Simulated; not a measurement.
According to the unnamed program at the HSE06 level (PAW), KMgH3 in the cubic perovskite structure (Pm-3m) relaxes to a = 4.000 Å. K has 12 nearest neighbours from 2.83 Å (cuboctahedral); Mg has 6 nearest neighbours from 2.00 Å (octahedral).

The Kohn–Sham gap is 3.54 eV (indirect). The valence maximum lies at X and the conduction minimum at R.

An equation-of-state fit gives a bulk modulus of 36.8 GPa. Bader charges are K +0.78, Mg +1.64, H -0.81 e.

The workflow started from a Materials Project entry (that database holds measured and hypothetical structures alike); the Crystallography Open Database files this formula in space group No. 221, but the cells were not matched. Whether it is the stable phase at ambient conditions was not checked. The HSE06 relaxation kept the symmetry of its start; its stability against distortions is not shown here. The hybrid was solved on a coarse mesh, the path and, where they were found, the r²SCAN edge points; its band edges are the extreme levels among these.

Potentials: the later of the program's two PAW sets.
